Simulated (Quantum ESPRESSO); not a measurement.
RbCaBr3, space group P4/mmm (No. 123):

```
CELL_PARAMETERS angstrom
      5.70801     0.00000     0.00000
      0.00000     5.70801     0.00000
      0.00000     0.00000     5.79406
ATOMIC_POSITIONS crystal
  Rb 0.50000 0.50000 0.50000
  Ca 0.00000 0.00000 0.00000
  Br 0.50000 0.00000 0.00000
  Br 0.00000 0.50000 0.00000
  Br 0.00000 0.00000 0.50000
```
The cell was made here from a computed Materials Project entry: strained by +1 % along the cube axis and by -0.5 % across it, atoms relaxed (PBE without dispersion, pw.x of a modified build of Quantum ESPRESSO, symmetry kept). The parent is RbCaBr3 in Pm-3m; whether this form has been observed was not checked. Stability against distortions was not tested.

```json
[
 {"site": "Rb", "Wyckoff letter": "d", "site symmetry": "4/mmm"},
 {"site": "Ca", "Wyckoff letter": "a", "site symmetry": "4/mmm"},
 {"site": "Br1", "Wyckoff letter": "f", "site symmetry": "mmm"},
 {"site": "Br2", "Wyckoff letter": "b", "site symmetry": "4/mmm"}
]
```

Cores are frozen. Against all-electron runs on small test molecules, this scheme's |Vzz| missed by −5 % on Br. Ca had no test against all-electron runs.

Where does symmetry force the field gradient to vanish or to be axial, and what does PBE PAW (JTH datasets; density from pw.x of Quantum ESPRESSO, gradients reconstructed from it by a script) give?


```json
[
 {"site": "Rb", "by symmetry": "axial, η = 0 (an axis of order 3 or more)", "Vzz (a.u.)": "under 0.02", "η_Q": "–"},
 {"site": "Ca", "by symmetry": "axial, η = 0 (an axis of order 3 or more)", "Vzz (a.u.)": "0.047", "η_Q": "0.00"},
 {"site": "Br1", "by symmetry": "η is free", "Vzz (a.u.)": "0.922", "η_Q": "0.06"},
 {"site": "Br2", "by symmetry": "axial, η = 0 (an axis of order 3 or more)", "Vzz (a.u.)": "0.964", "η_Q": "0.00"}
]
```
